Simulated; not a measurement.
**Stress against strain in Ca**

```yaml
crystal:
  lattice:
    - [0.00000, 2.79420, 2.79420]
    - [2.79420, 0.00000, 2.79420]
    - [2.79420, 2.79420, 0.00000]
  atoms:
    - { symbol: Ca, position: [0.00000, 0.00000, 0.00000] }
```

The structure is an experimental refinement, used without relaxation.

Theory: DFT, PBEsol, all-electron LAPW, scalar-relativistic.

Settings: a Γ-centred 11×11×11 k mesh, Fermi–Dirac smearing of 0.05 eV, basis error target 1 meV/atom, no spin polarisation.

The strain is applied along the Cartesian axes of the cell as listed (γ is the engineering shear, twice εxy = εyz = εzx). Fractional coordinates are held (clamped ions).

σ is the change of stress from the unstrained cell, whose pressure is -1.16 GPa (positive in compression); in σ tension is positive, so slopes are stress–strain coefficients at that pressure. In a metal the k mesh adds noise.

Only quantities that a quadratic follows smoothly over the whole series are listed; rougher ones are left out.

```tsv
γ	σxy (GPa)
-0.0200	-0.27
-0.0100	-0.14
0.0000	0.00
0.0200	0.29
```

Task: Fit the series and read off the stiffness at zero strain.

Result: Least-squares fits y = p0 + p1 x + p2 x² to the rows give σxy (GPa): p1 = 14, p2 = 27. So C44 (clamped ions) = 14 GPa.

Task: One run, at γ = 0.0100, is withheld. Predict its row.

Result: The fits give 0.14; the run gave 0.14.

Cost: 5 timed runs behind this took 2.4 to 3.9 s of wall time each (median 3.8 s), on one thread of Arm Neoverse V2 or Intel Xeon Platinum 8488C (Sapphire Rapids). Launch command: `dft run input.yaml --threads 1 --pin off --max-ram 3072MiB --backend cpu --events-out ev --progress --plain --runs-dir out`. The hosts were shared, so the times are rough. The program was a development build.
